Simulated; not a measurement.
Input:

Input:
```yaml
crystal:
  lattice:
    - [4.664324304, 0.0, 0.0]
    - [-2.332162152, 4.0394233388, 0.0]
    - [0.0, 0.0, 2.7388185432]
  atoms:
    - { symbol: Nb, position: [0.0, 0.0, 0.0] }
    - { symbol: Au, position: [0.6666666667, 0.3333333333, 0.5] }
    - { symbol: Au, position: [0.3333333333, 0.6666666667, 0.5] }
kpoints:
  mp_grid: { grid: [10, 10, 15] }
  band_path:
    path:
      - [[0.0, 0.0, 0.0], [0.5, 0.0, 0.0], [0.3333333333, 0.3333333333, 0.0], [0.0, 0.0, 0.0], [0.0, 0.0, 0.5], [0.5, 0.0, 0.5], [0.3333333333, 0.3333333333, 0.5], [0.0, 0.0, 0.5]]  # Γ-M-K-Γ-A-L-H-A
      - [[0.5, 0.0, 0.5], [0.5, 0.0, 0.0]]  # L-M
      - [[0.3333333333, 0.3333333333, 0.5], [0.3333333333, 0.3333333333, 0.0]]  # H-K
    npoints: 12
hamiltonian:
  xc: r2scan
  pseudopotentials: { kind: paw }
scf:
  n_extra_bands: 8
  convergence: { dr2_threshold: 0.0000000001 }
  occupations: { method: gaussian, width: 0.1 }
checkpoint: { write: metal.run }
output:
  forces: true
  stress: true
  eigenvalues: true
  cutoff_correction: 700 eV
  dos:
    e_range: [-15.0, 12.0]
    de: 0.05
    nscf_kmesh: { grid: [15, 15, 23] }
    projected: { site_lists: { cell: [Au, Nb] } }
```

Output (shortened):

```
Pseudopotential: Nb, paw, valence charge 13
Pseudopotential: Au, paw, valence charge 19
Functional definition: r2SCAN
Crystal: 3 atoms, lattice volume = 51.603 Å³
Basis set: ecut = 500 eV, 1311 PW (Γ), exchange–correlation on 144×144×80 points (64 copies of the dense FFT grid, shifted against one another)
Bands: 34, of which v1, the nominal top of the filled ones, is band 26 counted from 1 (25 counted from 0)
Symmetry: 24 space group operations
Space group: P6/mmm (ITA 191), of the structure as read, at distance tolerance 3.7e-5 Å
k-points: 112 of 1500
SCF iter   1: F=—  HF=-30891.201344 eV  |F-HF|=—  |Δ(HF+E_count)|=         —  Δρ=1.85e-2  dr2=3.75e-1  dr2_τ=5.04e-2  ethr=1.77e-3  ⟨swp⟩=5.7  Hψ=14096  notcnv=0  defer=46
preconditioner: auto → Kerker (q_TF=auto, 2.723 Å⁻¹)
SCF iter   2: F=—  HF=-30891.156266 eV  |F-HF|=—  |Δ(HF+E_count)|=   4.51e-2  Δρ=6.25e-3  dr2=3.54e-2  dr2_τ=8.35e-3  ethr=7.35e-4  ⟨swp⟩=2.0  Hψ=5327  notcnv=0  defer=318
SCF iter   3: F=—  HF=-30891.156024 eV  |F-HF|=—  |Δ(HF+E_count)|=   2.42e-4  Δρ=2.68e-3  dr2=2.96e-3  dr2_τ=1.97e-4  ethr=6.93e-5  ⟨swp⟩=1.9  Hψ=3671  notcnv=0  defer=318
SCF iter   4: F=—  HF=-30891.156952 eV  |F-HF|=—  |Δ(HF+E_count)|=   9.28e-4  Δρ=5.56e-4  dr2=1.20e-4  dr2_τ=1.14e-5  ethr=5.80e-6  ⟨swp⟩=2.9  Hψ=6290  notcnv=0  defer=318
SCF iter   5: F=—  HF=-30891.157023 eV  |F-HF|=—  |Δ(HF+E_count)|=   7.10e-5  Δρ=1.61e-4  dr2=1.94e-5  dr2_τ=1.77e-6  ethr=2.34e-7  ⟨swp⟩=2.0  Hψ=5308  notcnv=0  defer=318
SCF iter   6: F=—  HF=-30891.157021 eV  |F-HF|=—  |Δ(HF+E_count)|=   1.83e-6  Δρ=2.74e-5  dr2=2.80e-7  dr2_τ=1.15e-8  ethr=3.81e-8  ⟨swp⟩=2.0  Hψ=4986  notcnv=0  defer=318
SCF iter   7: F=—  HF=-30891.157026 eV  |F-HF|=—  |Δ(HF+E_count)|=   4.19e-6  Δρ=9.59e-6  dr2=4.86e-8  dr2_τ=2.90e-9  ethr=5.50e-10  ⟨swp⟩=2.0  Hψ=5263  notcnv=0  defer=318
SCF iter   8: F=—  HF=-30891.157026 eV  |F-HF|=—  |Δ(HF+E_count)|=   3.89e-8  Δρ=2.28e-6  dr2=3.01e-9  dr2_τ=3.90e-10  ethr=9.53e-11  ⟨swp⟩=2.0  Hψ=5059  notcnv=0  defer=318
SCF iter  10: F=-30891.157026 eV  HF=-30891.157026 eV  |F-HF|=1.46e-11  |Δ(HF+E_count)|=  1.06e-10  Δρ=1.13e-7  dr2=5.43e-12  dr2_τ=3.59e-13  ethr=1.00e-12  ⟨swp⟩=9.0  Hψ=14731  notcnv=0
SCF 1 converged in 10 iterations: F = -30891.157026 eV  dr2 = 5.43e-12
NSCF: frozen V_eff on 111 k-points
NSCF: frozen V_eff on 324 k-points
SCF converged after 10 iterations
Free energy (F): -30891.157026 eV
Harris-Foulkes:  -30891.157026 eV  (|F-HF|=1.46e-11)
Internal energy: -30891.153798 eV  (E = F + TS)
E sigma→0 (E₀):  -30891.155412 eV
Entropy (-TS):   -0.003228 eV (-1.076 meV/atom)
Estimated correction to a cutoff of 700 eV: -0.006270 eV
Fermi energy:    20.578801 eV
--- Per-component energies (eV) ---
  E_band       = -543.826170
  E_kinetic    = 1600.616522
  E_local      = -4335.900619  (includes V_loc(G=0)·N_el)
  E_nonlocal   = 265.501994
  E_hartree    = 1787.390291
  E_xc         = -607.323233
  E_vxc        = -852.951229  (∫ρ·V_xc dr)
  E_paw        = -22548.861771  (= ΣΔE_a)
  E_vpaw       = -853.126756  (= ΣTr[D̂ρ^β])
  E_aug_tail   = 0.001538  (compensation charges beyond the density's cutoff)
  E_vtau       = 57.251763  (kinetic-family band-sum trace: ∫τ·v_τ [+ j·A + Jᵃ·Aᵃ] dr)
  E_ewald      = -7052.033442
  E_core_change = -0.545078  (= ΣΔE_core)
  E_smearing   = -0.003228  (= −TS)
  E_closure    = 0.000000  (closes the sum)
  Σ components = -30891.157026   (vs F -30891.157026, Δ=0.00e0)
  [band-id]    e_kinetic+e_local+e_nonlocal+2·e_hartree+e_vxc+e_vpaw+e_augmentation_tail+e_vtau = -543.826206   (vs E_band -543.826170, Δ=-3.66e-5)
--- Forces (eV/Å), atoms counted from 1 ---
  atom   1  Nb     0.00000000     0.00000000     0.00000000
  atom   2  Au     0.00000000     0.00000000     0.00000000
  atom   3  Au     0.00000000     0.00000000     0.00000000
  max |Σ_I F_I| component: 1.85e-17 eV/Å
--- Stress (GPa, compression-positive) ---
        0.000242       0.000000       0.000000
        0.000000       0.000242       0.000000
        0.000000       0.000000      -0.001780
  P = ⅓ Tr σ = -0.0004 GPa (-0.004 kbar)
--- Band table (eV; the first three rows and the last of 112) ---
  k-point 0: bands = ["-88.0751", "-88.0562", "-39.0015", "-39.0015", "-38.8165", "-38.8165", "-38.7752", "-38.7416", "-37.0280", "-12.4318", "-12.4318", "-11.4419", "10.4858", "12.9457", "13.6868", "14.6765", "14.6765", "14.7533", "14.7533", "16.0618", …
  k-point 1: bands = ["-88.0746", "-88.0558", "-39.0006", "-39.0006", "-38.8157", "-38.8157", "-38.7853", "-38.7513", "-37.0203", "-12.4248", "-12.4248", "-11.5054", "10.6108", "13.0447", "13.8487", "14.6647", "14.6647", "14.7395", "14.7395", "15.8537", …
  k-point 2: bands = ["-88.0734", "-88.0546", "-38.9979", "-38.9979", "-38.8137", "-38.8133", "-38.8133", "-38.7785", "-36.9986", "-12.4050", "-12.4050", "-11.6826", "10.9670", "13.3382", "14.3229", "14.5922", "14.5922", "14.6980", "14.6980", "15.4548", …
  k-point 111: bands = ["-88.0572", "-88.0548", "-38.9984", "-38.9832", "-38.9779", "-38.9025", "-38.8755", "-38.7788", "-36.8517", "-12.7870", "-12.2721", "-12.2720", "12.8614", "13.7357", "14.0200", "14.0428", "14.2554", "14.3544", "15.6682", "15.7412", …
```

Cost: around 60 core-seconds (rough) on shared cores.

The first step of the workflow began from a Materials Project structure, measured or hypothetical; the Crystallography Open Database files this formula in space group No. 191, but the cells were not matched. Its standing as an ambient phase is unchecked. Symmetry was held in the r²SCAN relaxation; its stability against distortions is not shown here. The run is not spin-polarised. Scalar-relativistic: spin–orbit coupling is off unless named, which matters more the heavier the elements.

Potentials: the later of the program's two PAW sets.

The program is a plane-wave DFT code.
